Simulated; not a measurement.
**A decomposition energy, worked out: Be2BH3**

These are results of DFT PBE, scalar-relativistic, plane waves, PAW, not measurements. All cells share a 420 eV cutoff and Γ-centred k meshes spaced at most about 0.3 Å⁻¹ (about 0.25 or finer for metals, 2π included). No spin polarisation.

The zero of energy is the elements' standard structures at the same level (H₂ as a molecule); no fitted shifts are applied.

These are static total energies at zero pressure. Weakly bound directions are ill-defined at this level, which has no dispersion term (B5H9 I4mm). With hydrogen, zero-point motion can shift formation energies by some tens of meV/atom.

A trial structure of Be2BH3 (reached from: random cell; relaxed: space group I-4m2 (No. 119), a = 2.753 Å, c = 10.322 Å) has a formation energy of 0.468 eV/atom. At its composition the lowest mixture among the elements and 6 reference phases computed alike (known compounds that weren't computed, and may change it: B3H4, B3H5, BeB2H8, BeB6H14) consists of these:

```
        phase             source  ΔE_f (eV/atom)
Be4B (P4/nmm)                COD          -0.016
  B5H9 (I4mm)                COD          -0.055
  BeH2 (Ibam)  Materials Project          -0.053
```

Problem. Write the balanced decomposition and find its energy per atom, per formula unit and per mole of formula units.

Solution. Balancing Be, B and H gives 7 Be2BH3 → 2 Be4B + B5H9 + 6 BeH2. The left side holds 42 atoms, and the products take 10/42 (Be4B), 14/42 (B5H9) and 18/42 (BeH2) of them. The mixture therefore lies at 10/42 × (-0.016) + 14/42 × (-0.055) + 18/42 × (-0.053) = -0.045 eV/atom. The reaction energy is -0.045 − (0.468) = -0.513 eV/atom. Times 6 atoms that is -3.078 eV per Be2BH3, and times 96.485 it is -297 kJ per mole of Be2BH3. Decomposition is downhill, so the trial structure is unstable against this mixture.
